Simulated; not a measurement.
## Energy ranking of ScTaO₂ structures

All numbers below come from an electronic-structure code, DFT PBE, scalar-relativistic, plane waves, PAW. Settings: cutoff 420 eV, Γ-centred meshes spaced at most about 0.3 Å⁻¹, and about 0.25 Å⁻¹ or finer for metals (2π included), Gaussian smearing. No spin polarisation.

Formation energies are uncorrected and refer to the elements' standard structures at the same level (O₂ as a molecule).

Temperature and zero-point effects are left out. Larger cells and other orderings weren't all tried, so the list isn't exhaustive. Weakly bound directions are ill-defined at this level, which has no dispersion term (P4/mmm at 30.8 Å³/atom), and this can change margins and order among such cells. Spin–orbit coupling, which can matter for Ta, is left out.

Invented guesses were relaxed alike, and ends that match in structure were merged. ΔE counts from the first row. Coordination counts O atoms around Sc and Ta (those within 1.25 times the shortest such distance or 1.15 times the sum of covalent radii; the shortest distance is added where it is long for a bond; a slash parts the counts of unlike sites). The ends were matched against large subsets of the Crystallography Open Database and the Materials Project, so a missing match doesn't prove that a structure is unreported.

```tsv
#	reached from	type and space group	atoms	Å³/atom	coordination	ΔE (meV/atom)	gap on mesh (eV)	in databases
1	RbAgO2 type (Pmmm)	Pmmm (No. 47)	4	11.5	Sc 8, Ta 4	0	0.00	no match
2	random cell	P-3m1 (No. 164)	4	11.1	Sc 6, Ta 6	124	0.00	no match
3	NaYbSe2 type (R-3m)	R-3m (No. 166)	4	11.1	Sc 6, Ta 6	161	0.00	no match
4	Gd2InAg type (P4/mmm)	P4/mmm (No. 123)	4	10.8	Sc 8, Ta 8	681	0.00	no match
5	random cell	P4/mmm (No. 123)	4	30.8	Sc 8 from 3.4 Å, Ta 2	1737	0.00	no match
6	random cell	P6/mmm (No. 191)	8	14.8	Sc 2, Ta 12 from 3.0 Å/12 from 3.3 Å	2444	0.00	no match
```

The lowest: Space group Pmmm (No. 47), orthorhombic, a = 2.736 Å, b = 2.882 Å, c = 5.809 Å. Sc has 8 O at 2.32 Å, 4 Sc at 2.74–2.88 Å and 4 Ta at 3.24 Å; Ta is surrounded by 4 O at 2.19 Å, 4 Ta at 2.74–2.88 Å and 4 Sc at 3.24 Å; O has 2 Ta at 2.19 Å, 4 Sc at 2.32 Å, 1 O at 2.40 Å, 2 O at 2.74 Å and 2 O at 2.88 Å. Its energy over the elements is −2.13 eV/atom. It lies below the elements, which doesn't yet make it stable against other compounds or structures. An observed structure of this formula, if there is one, may be missing.

```cif
data_structure
_symmetry_space_group_name_H-M 'Pmmm'
_symmetry_Int_Tables_number 47
_cell_length_a 2.7359
_cell_length_b 2.8824
_cell_length_c 5.8094
_cell_angle_alpha 90.000
_cell_angle_beta 90.000
_cell_angle_gamma 90.000
_cell_volume 45.81
loop_
_atom_site_label
_atom_site_type_symbol
_atom_site_symmetry_multiplicity
_atom_site_Wyckoff_symbol
_atom_site_fract_x
_atom_site_fract_y
_atom_site_fract_z
_atom_site_occupancy
Sc1 Sc 1 h 0.50000 0.50000 0.50000 1
Ta1 Ta 1 b 0.50000 0.00000 0.00000 1
O1 O 2 q 0.00000 0.00000 0.29351 1
```

The second: Space group P-3m1 (No. 164), trigonal, a = 2.887 Å, c = 6.141 Å. Sc is surrounded by 6 O at 2.25 Å, 6 Sc at 2.89 Å and 2 Ta at 3.07 Å; Ta has 6 O at 2.29 Å, 6 Ta at 2.89 Å and 2 Sc at 3.07 Å; O has 3 Sc at 2.25 Å and 3 Ta at 2.29 Å. Counting O atoms around Sc and Ta, the first has Sc 8, Ta 4 and the second has Sc 6, Ta 6. Shaken at random and relaxed again, row 3 came back. Cells without such a test can be saddle points.

```cif
data_structure
_symmetry_space_group_name_H-M 'P 1'
_symmetry_Int_Tables_number 1
_cell_length_a 2.8867
_cell_length_b 2.8867
_cell_length_c 6.1414
_cell_angle_alpha 90.000
_cell_angle_beta 90.000
_cell_angle_gamma 120.000
_cell_volume 44.32
loop_
_atom_site_label
_atom_site_type_symbol
_atom_site_fract_x
_atom_site_fract_y
_atom_site_fract_z
_atom_site_occupancy
Sc1 Sc 0.00000 0.00000 0.00000 1
Ta1 Ta 0.00000 0.00000 0.50000 1
O1 O 0.33333 0.66667 0.75469 1
O2 O 0.66667 0.33333 0.24531 1
```

Some structure types and database cells were kept out of the candidates from the start, so a known form may be missing.
